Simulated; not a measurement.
## How fast do states decay in the gap?

A short materials screen. The current through a thin insulator falls as exp(−2kd), with k the slowest decay constant of states in the gap.

α-quartz SiO2 serves as the reference. The Fermi level is put at mid-gap. Of the planes computed for each crystal, the one with the slowest decay is listed. Wanted: the thickness for 6 decades of attenuation, and how many decades a 1.5 nm film gains over the reference.

Data:

Methods, by column (unnamed code with an older set of its potentials): plane, in the cell as filed, gap, decay constant k, slowest state: r²SCAN, complex band structure, on cells taken as filed or relaxed beforehand.

Definitions used: decades per nm = 2k × 10 Å/ln 10 = 8.686 k; thickness = 6/(decades per nm); extra decades of a 1.5 nm film = 1.5 × (row − reference).

```tsv
crystal	plane, in the cell as filed	gap on the mesh (eV)	k at mid-gap (1/Å)	planes computed	slowest state	decades per nm	thickness (nm)	decades beyond the reference
CsAu (CsCl type)	(111)	1.33	0.138	3	at Γ	1.199	5.00	−4.7
Na2S (anti-fluorite)	(111)	3.11	0.258	3	at Γ	2.241	2.68	−3.1
CsBr (CsCl type)	(111)	5.18	0.336	3	at Γ	2.918	2.06	−2.1
CsCl (CsCl type)	(111)	5.92	0.376	3	at Γ	3.266	1.84	−1.6
α-quartz SiO2, reference	(111)	6.61	0.496	2	at Γ	4.308	1.39	0.0
Cs2KYF6 (Fm-3m, cF40)	(001)	7.25	0.506	2	at Γ	4.395	1.37	0.1
SiO2 (P2₁, mP12)	(001)	6.35	0.517	3	at Γ	4.491	1.34	0.3
```

Not checked to be the ambient phase: CsAu (CsCl type); Cs2KYF6 (Fm-3m, cF40). No claim is made that these are known or stable phases: SiO2 (P2₁, mP12). Cells under pressure at the level used (negative: too large): Cs2KYF6 (Fm-3m, cF40) −2 GPa. Spin–orbit coupling is left out unless named; no shift is given for CsAu (CsCl type), CsBr, CsCl, Cs2KYF6 (Fm-3m, cF40).

Worked example:

Arithmetic for CsBr:

1. decades per nm: 8.686 × 0.336 = 2.918
2. thickness: 6/2.918 = 2.06 nm
3. decades beyond the reference: 1.5 × (2.918 − 4.308) = −2.1

Arithmetic for α-quartz SiO2:

decades per nm: 8.686 × 0.496 = 4.308; thickness: 6/4.308 = 1.39 nm.

Result:

In order of decades per nm, highest first: SiO2 (P2₁, mP12) (4.491 ± 0.27) ≈ Cs2KYF6 (Fm-3m, cF40) (4.395 ± 0.26) ≈ α-quartz SiO2 (4.308 ± 0.26), CsCl (3.266 ± 0.20), CsBr (2.918 ± 0.18), Na2S (2.241 ± 0.13), CsAu (CsCl type) (1.199 ± 0.072). The ± follows from allowances picked for this note (decay constant k 6 %), carried to first order and added in quadrature; ≈ joins neighbours closer than their two ± added in quadrature. 0 of the 6 others clearly beat the reference on this figure.

Decay constant k rises with gap in these rows (rank correlation 0.89 over 7 rows). The usual reason: in a two-band picture k at mid-gap grows as the square root of gap times mass.

Caveats:

The gaps are the functional's own, as a rule smaller than measured ones, and k shrinks with them; planes not computed could decay more slowly; interface matching and symmetry filtering by the electrodes are not included. Where several phases of a formula are at hand, those over 0.1 eV/atom above the lowest were not drawn (by r²SCAN where it compared them, else by the largest value; a layered or molecular lowest phase counts only with a dispersion term); other phases could lie lower still. Crystals of Pb, Bi, Tl or Hg, those whose gap spin–orbit coupling moves by over 0.3 eV, and those of Te, I or Sb with no such test at hand were not drawn. Rows were sampled with a lean to familiar crystals, related or not, whatever their agreement with measurement; tables with many equal figures were not kept. Limits of the draw: gap over 1 eV, no layered crystals, primitive or conventional cells alone; no unfamiliar magnets, and cubic perovskites only if shown or known to be stable. As a rule kept out of such tables: 4f compounds, open-shell compounds run without a Hubbard term, cells found unstable in the tests at hand, cells close to a higher symmetry, and runs set to a pressure or over 12 % in volume from the crystal's fullest run.
